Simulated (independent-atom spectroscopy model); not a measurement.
Simulated: angle-resolved photoelectron peak ratio of a uniform film on a substrate, with effective attenuation lengths from TPP-2M inelastic mean free paths (nominal band gaps) corrected for elastic scattering by the single-scattering albedo, Dirac-Hartree-Slater cross sections, magic-angle geometry in the dipole approximation. Angles are from the surface normal. Film CaF₂ (3.03 g/cm³) on SiC (3.21 g/cm³), photon energy 5414.7 eV, peaks Ca 1s (film) and Si 1s (substrate).

Attenuation lengths: 3.38 nm for the film peak in the film, 7.81 nm for the substrate peak in the film and 5.94 nm in the substrate.

**Question.** The model is R = R∞·[1 − exp(−d/(L_f cos θ))]/exp(−d/(L_s cos θ)), with L_f and L_s the lengths of the film and substrate peaks in the film, and R∞ = 0.9599 the ratio of the two bulk signals. How thick is the film?

```tsv
emission angle (°)	film/substrate ratio
0	1.99
10	2.02
20	2.14
30	2.37
40	2.77
45	3.10
50	3.56
55	4.25
```

**Answer.** d = 6.8 nm. At normal emission 1 − exp(−d/L_f) = 0.866 and exp(−d/L_s) = 0.419, which gives R ≈ 1.99.
